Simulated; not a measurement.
Molecular dynamics on a 1×1×1 supercell (3 atoms) of ZrS₂ (CdCl2 type), relaxed with r2SCAN+rVV10. Forces come from r2SCAN: a Langevin thermostat at fixed volume, 1700 K, steps of 2 fs. Computed, non-magnetic; the trajectory is short and the cell small, so nothing here is a converged average. The structure comes from a prototype and may be hypothetical.

```yaml
crystal:
  lattice:
    - [1.8394582223, 1.0620116998, 5.9893517555]
    - [-1.8394582223, 1.0620116998, 5.9893517555]
    - [0.0, -2.1240233997, 5.9893517555]
  atoms:
    - { symbol: Zr, position: [0.0, 0.0, 0.0] }
    - { symbol: S, position: [0.2532313289, 0.2532313289, 0.2532313289] }
    - { symbol: S, position: [0.7467686711, 0.7467686711, 0.7467686711] }
kpoints:
  mp_grid: { grid: [4, 4, 4] }
hamiltonian:
  xc: r2scan
scf:
  occupations: { method: fermi_dirac, width: 0.146 }
md:
  ensemble: nvt_langevin
  temperature: 1700
  timestep: 2.0
  n_steps: 30
  initial_velocities: maxwell_boltzmann
  seed: 9187
```

Run as `dft run input.yaml --threads 4 --pin off --max-ram 3686MiB --backend cpu --events-out ev --progress --plain --runs-dir out`.

Question: It ran on 4 threads of Arm Neoverse V2 (shared host). About how long did it take, and what peak of host memory did it reach?

Answer: About 62 s, with a peak of 0.57 GiB.

| step | t (fs) | T (K) | free energy F from step 0 (meV/atom) | kinetic energy (meV/atom) | largest force (eV/Å) |
| --- | --- | --- | --- | --- | --- |
| 0 | 0 | 1133 | 0.0 | 146.5 | 0.04 |
| 1 | 2 | 831 | 1.0 | 107.5 | 0.17 |
| 2 | 4 | 686 | 3.8 | 88.7 | 0.36 |
| 3 | 6 | 469 | 7.8 | 60.6 | 0.54 |
| 4 | 8 | 508 | 12.8 | 65.6 | 0.70 |
| 5 | 10 | 768 | 19.9 | 99.3 | 0.89 |
| 6 | 12 | 708 | 28.8 | 91.6 | 1.08 |
| 7 | 14 | 829 | 38.6 | 107.1 | 1.28 |
| 8 | 16 | 608 | 49.8 | 78.5 | 1.51 |
| 9 | 18 | 501 | 59.9 | 64.7 | 1.69 |
| 10 | 20 | 293 | 66.4 | 37.8 | 1.79 |
| 11 | 22 | 345 | 69.0 | 44.6 | 1.82 |
| 12 | 24 | 436 | 70.0 | 56.4 | 1.81 |
| 13 | 26 | 329 | 69.4 | 42.5 | 1.78 |
| 14 | 28 | 600 | 67.7 | 77.6 | 1.72 |
| 15 | 30 | 649 | 65.1 | 83.9 | 1.66 |
| 16 | 32 | 593 | 60.4 | 76.7 | 1.56 |
| 17 | 34 | 719 | 53.9 | 93.0 | 1.42 |
| 18 | 36 | 771 | 46.7 | 99.6 | 1.26 |
| 19 | 38 | 1012 | 39.5 | 130.8 | 1.08 |
| 20 | 40 | 1004 | 32.9 | 129.7 | 0.96 |
| 21 | 42 | 868 | 27.8 | 112.2 | 0.95 |
| 22 | 44 | 970 | 24.8 | 125.4 | 0.97 |
| 23 | 46 | 962 | 23.8 | 124.4 | 1.03 |
| 24 | 48 | 1030 | 23.9 | 133.1 | 1.10 |
| 25 | 50 | 942 | 25.9 | 121.8 | 1.19 |
| 26 | 52 | 972 | 30.1 | 125.6 | 1.30 |
| 27 | 54 | 895 | 37.5 | 115.7 | 1.47 |
| 28 | 56 | 644 | 46.2 | 83.2 | 1.63 |
| 29 | 58 | 740 | 54.8 | 95.7 | 1.78 |
| 30 | 60 | 395 | 63.1 | 51.0 | 1.93 |

The temperature starts at 1133 K, is lowest at step 10 (293 K, 20 fs) and ends at 395 K. The thermostat hasn't had time to restore it. The first value is 2/3 of the setting, since velocities are drawn without the motion of the centre of mass and T is counted over all atoms. By the last step the atoms have moved 0.10 Å in the root mean square, the drift of the whole cell taken out, 0.12 Å at most.

Positions (Å) and forces (eV/Å) at step 30:
```
Zr  -0.045  -0.006   0.167    -0.820  -0.051  -1.682
S   -0.161   0.086   4.671     0.062  -0.340  -0.045
S   -0.196   0.008  13.421     0.758   0.391   1.727
```
